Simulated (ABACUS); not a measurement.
ABACUS run on MoS2 (R3m, 3 atoms in the cell; from Materials Project mp-1434, changed as shown): self-consistent single point.

Computed with PBE, PseudoDojo 0.5 standard norm-conserving PBE (tails mended) pseudopotentials (plane waves; ABACUS).

The change in words: volume scaled by 1.04. Reference geometry (R3m):
```
MoS2
1.0
    1.59215     0.91923     6.48210
   -1.59215     0.91923     6.48210
    0.00000    -1.83846     6.48210
Mo S
1 2
Direct
  0.99978   0.99978   0.99978
  0.41294   0.41294   0.41294
  0.25330   0.25330   0.25330
```

Reference input (self-consistent single point, DFT, PBE, plane waves, PseudoDojo 0.5 standard norm-conserving PBE (tails mended) pseudopotentials): KPT = Gamma 6 6 6 0 0 0; basis_type = pw; ecutwfc = 80 Ry; smearing_method = gaussian; smearing_sigma = 0.00367493 Ry; potentials = PseudoDojo 0.5 standard norm-conserving PBE (tails mended); symmetry = 1; ks_solver = dav; scf_nmax = 100; scf_thr = 1.0e-09 Ry; mixing_type = pulay; mixing_beta = 0.4. This run's input differs from it in these lines:

```diff
@@ -24,8 +24,8 @@
 LATTICE_CONSTANT
-12.73254
+12.900087
 
 LATTICE_VECTORS
-   0.2363022185    0.1364291152    0.9620542101
-  -0.2363022185    0.1364291152    0.9620542101
-   0.0000000000   -0.2728582303    0.9620542101
+   0.2363022126    0.1364291026    0.9620542537
+  -0.2363022126    0.1364291026    0.9620542537
+   0.0000000000   -0.2728582053    0.9620542537
```

Output (repeated stretches shortened):

```
 SELF-CONSISTENT
 -------------------------------------------

                                 init_chg = atomic

 PW ALGORITHM --------------- ION=   1  ELEC=   1--------------------------------

 Density error is 0.534520887722
                          Error Threshold = 0.01
 E_KohnSham     -184.6325069886      -2512.0541310697
 E_Fermi        0.7883147516         10.7255724386

 PW ALGORITHM --------------- ION=   1  ELEC=   2--------------------------------

 Density error is 0.277216477845
                          Error Threshold = 0.00205584956816
 E_KohnSham     -184.7274930921      -2513.3464833084
   [... lines left out ...]

 Density error is 2.16538638965e-09
                          Error Threshold = 1.82981948477e-10
 E_KohnSham     -184.7651246076      -2513.8584863437
 E_Fermi        0.7314130349         9.9513848662

 PW ALGORITHM --------------- ION=   1  ELEC=  11--------------------------------

 Density error is 1.03828541962e-10
                          Error Threshold = 8.32840919096e-12
 E_KohnSham     -184.7651246083      -2513.8584863531
 E_KS(sigma->0) -184.7651246083      -2513.8584863531
 E_entropy(-TS) -0.0000000000        -0.0000000000
 E_Fermi        0.7314108548         9.9513552048
 charge density convergence is achieved
 final etot is -2513.8584864 eV
 EFERMI = 9.9513552048 eV

 STATE ENERGY(eV) AND OCCUPATIONS    NSPIN == 1
   [... 20 lines left out ...]

 TOTAL-FORCE (eV/Angstrom)
                       Mo1         0.0000000000         0.0000000000        -0.0003799402
                        S1         0.0000000000         0.0000000000        -0.4338229240
                        S2         0.0000000000         0.0000000000         0.4342028642

 TOTAL-STRESS (KBAR)
       -39.9508568853        -0.0000000000         0.0000000000
        -0.0000000000       -39.9508823157        -0.0000000014
         0.0000000000        -0.0000000014       -29.9153866944
 TOTAL-PRESSURE: -36.605709 KBAR

 --------------------------------------------
 !FINAL_ETOT_IS -2513.8584863530650182 eV
 --------------------------------------------
```

The run converged in 11 iterations. Against the reference run the free energy rises by 5.7 meV/atom, the pressure goes from 1.42 to -3.66 GPa, the largest force goes from 0.173 to 0.434 eV/Å and the gap on the mesh goes from 1.079 to 1.050 eV.

The structure comes from a collection of computed structures, made at another level of theory; the collection holds predicted forms beside known ones.

Cost on one core: roughly 6 core-minutes.

“Tails mended”: in these copies of the files the far tail of each local potential was reset to the Coulomb form.
